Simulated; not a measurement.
Relaxed candidate structures of AlFe:

A. Pm-3m (No. 221), cP2, CsCl type; a = b = c = 2.8747 Å, α = β = γ = 90.00°; Al 1a (0.000, 0.000, 0.000); Fe 1b (0.500, 0.500, 0.500); ferromagnetic

B. P6₃/mmc (No. 194), hP12; a = 4.2031 Å, b = 4.2031 Å, c = 10.1286 Å, α = 90.00°, β = 90.00°, γ = 120.00°; Fe 2b (0.000, 0.000, 0.250); Fe 4f (0.667, 0.333, 0.134); Al 2a (0.000, 0.000, 0.000); Al 4f (0.333, 0.667, 0.122); ferromagnetic

C. P4/nmm, origin choice 1 (No. 129), tP4, AFLOW prototype AB_tP4_129_c_c (B11, as in TiCu); a = 3.0076 Å, b = 3.0076 Å, c = 5.6936 Å, α = 90.00°, β = 90.00°, γ = 90.00°; Al 2c (0.000, 0.500, 0.154); Fe 2c (0.500, 0.000, 0.384); ferromagnetic

D. P4₂/mmc (No. 131), tP8; a = b = 6.2343 Å, c = 4.9385 Å, α = β = γ = 90.00°; Al 2f (0.500, 0.500, 0.250); Al 2d (0.500, 0.000, 0.000); Fe 4m (0.500, 0.169, 0.500); ferromagnetic

E. Pnma (No. 62), oP8; a = 6.1200 Å, b = 2.6597 Å, c = 6.6291 Å, α = 90.00°, β = 90.00°, γ = 90.00°; Al 4c (0.019, 0.250, 0.180); Fe 4c (0.159, 0.250, 0.544); ferromagnetic

F. Fm-3m (No. 225), cF8, rock salt type; a = b = c = 4.910 Å, α = β = γ = 90.00°; Al 4a (0.000, 0.000, 0.000); Fe 4b (0.500, 0.500, 0.500); ferromagnetic

**Question.** Put the candidates in order of energy per atom, lowest first, for PBE (plane waves to 420 eV, PAW, scalar-relativistic).

**Answer.** A (reference, the lowest among the structures calculated here), C (+0.10 eV/atom), B (+0.16 eV/atom), E (+0.32 eV/atom), F (+0.71 eV/atom), D (+1.31 eV/atom)

1 run with a doubtful electronic state, a coarser numerical grid, an end not at rest or a source that can't be used is left out. Each run could gain symmetry but not lose that of its start, so entries can be saddle points. From databases, or of a type measured for this composition: Pm-3m, cP2, CsCl type (its ferromagnetism is PBE's result; well-ordered FeAl shows no ferromagnetic order in experiment); the others are generated cells (placed on structure types, drawn at random, substituted or restacked) that were not matched to a known phase here. Each structure is listed in the lowest spin state found for it. Energies are at zero temperature and pressure, without zero-point motion. Spin states reached: ferromagnetic; spin orders were not searched systematically.
